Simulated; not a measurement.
RuP$_{2}$ (space group Pnnm)

```
RuP2
1.0
   10.15369     0.00000     0.00000
    0.00000     5.83876     0.00000
    0.00000     0.00000     2.85013
P Ru
8 4
Direct
  0.16864   0.87187   0.50000
  0.66864   0.87187   0.50000
  0.33136   0.12813   0.50000
  0.83136   0.12813   0.50000
  0.41864   0.62813   0.00000
  0.91864   0.62813   0.00000
  0.08136   0.37187   0.00000
  0.58136   0.37187   0.00000
  0.25000   0.50000   0.50000
  0.75000   0.50000   0.50000
  0.00000   0.00000   0.00000
  0.50000   0.00000   0.00000
```

The atoms are displaced by Q × the pattern below (from a DFPT mode at X = (0.5, 0.0, 0.0), largest move 1; Q in Å), at fixed cell. It is one choice among 2 degenerate patterns. (q is in reciprocal vectors of the primitive cell; the cell shown is doubled to hold the pattern.)

| atom | x | y | z |
|---|---|---|---|
| P1 | 0.000 | 0.480 | 0.000 |
| P2 | 0.000 | -0.480 | 0.000 |
| P3 | 0.590 | 0.157 | 0.000 |
| P4 | -0.590 | -0.157 | 0.000 |
| P5 | -0.781 | 0.624 | 0.000 |
| P6 | 0.781 | -0.624 | 0.000 |
| P7 | 0.512 | -0.772 | 0.000 |
| P8 | -0.512 | 0.772 | 0.000 |
| Ru9 | -0.008 | -0.181 | 0.000 |
| Ru10 | 0.008 | 0.181 | 0.000 |
| Ru11 | -0.018 | 0.398 | 0.000 |
| Ru12 | 0.018 | -0.398 | 0.000 |

Level of theory: LDA (plane waves to 420 eV, PAW, scalar-relativistic). k mesh 4×6×12 (Γ-centred), Fermi-Dirac smearing 0.05 eV. Energies are smeared free energies. RuP2 is run without spin polarisation. RuP2 was relaxed with its symmetry unable to fall. ΔE is measured from the undisplaced structure.

```
Q (Å)    ΔE (meV/cell)
-------  -------------
-0.1000          272.5
-0.0833          189.3
-0.0667       withheld
-0.0500           68.2
-0.0333           30.3
-0.0167            7.6
0.0000             0.0
0.0167             7.6
0.0333            30.3
0.0500            68.2
0.0667        withheld
0.0833           189.3
0.1000           272.5
```

Problem. Fit an even polynomial form (powers 2, 4) to the given rows and predict ΔE at Q = -0.0667.

Solution. Least squares on the 11 given rows: ΔE = (27320)·Q² + (-7009)·Q⁴, in meV/cell with Q in Å; root-mean-square residual 0.04 meV/cell. At -0.0667 the fit gives 121.4 meV/cell; the calculation gives 121.2 meV/cell, so the interpolation is off by 0.2 (+0.2 %). The quadratic term alone would give 121.5 meV/cell.

(For displaced atoms, the force is minus the slope of the energy, and its curvature is a force constant, which sets phonon frequencies.)
